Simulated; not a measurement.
With plane-wave PAW HSE06, Ca$_{4}$Sb$_{2}$O in the tetragonal phase (I4/mmm; Ca on 4e, Ca on 4c, Sb on 4e, O on 2b) relaxes to a = 4.686 Å, c = 16.324 Å.

The Kohn–Sham gap is 1.57 eV (indirect). The valence maximum lies at Γ and the conduction minimum at M.

The first step of the workflow began from a Materials Project structure, measured or hypothetical; the Crystallography Open Database files this formula in space group No. 139, but the cells were not matched. Whether it is the stable phase at ambient conditions was not checked. The cell was relaxed with HSE06 under the symmetry of its start; its stability against distortions is not shown here. The hybrid was solved on a coarse mesh, the path and, where they were found, the r²SCAN edge points; its band edges are the extreme levels among these. Spin–orbit coupling is left out wherever it is not named.

Potentials: the later of the program's two PAW sets.
